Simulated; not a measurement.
TiCu:
Space group P4/nmm, origin choice 1 (No. 129); a = b = 3.125 Å, c = 5.918 Å, α = β = γ = 90.00°

| atom | site | symmetry | x | y | z |
|---|---|---|---|---|---|
| Ti | 2c | 4mm | 0.0000 | 0.5000 | 0.3556 |
| Cu | 2c | 4mm | 0.5000 | 0.0000 | 0.1108 |

Relaxed at zero pressure with DFT-PBE with PAW potentials.

Question: The volume is lowered by 6 % and shape and atoms relax at that volume. What pressure results, and how do the axes share the change?

Answer: 9.3 GPa; a -2.1 %, b -2.1 %, c -1.9 %; the energy rises by 24 meV/atom.

Question: Give the new structure.

Answer: 
Space group P4/nmm, origin choice 1 (No. 129); a = b = 3.058 Å, c = 5.807 Å, α = β = γ = 90.00°

```csv
atom,site,symmetry,x,y,z
Ti,2c,4mm,0.0000,0.5000,0.3558
Cu,2c,4mm,0.5000,0.0000,0.1107
```

The phase is kept; no other phase was compared at this pressure.

The first step of the workflow began from a Materials Project structure, measured or hypothetical; the Crystallography Open Database files this formula in space group No. 129, but the cells were not matched. Its standing as an ambient phase is unchecked. The cell was relaxed with PBE under the symmetry of its start; of distortions, only those at the zone centre were tested. No spin polarisation was allowed. Axis ratios of metals converge slowly with the k-mesh, so a and c are less sure than the volume.

Potentials: the later of the program's two PAW sets.
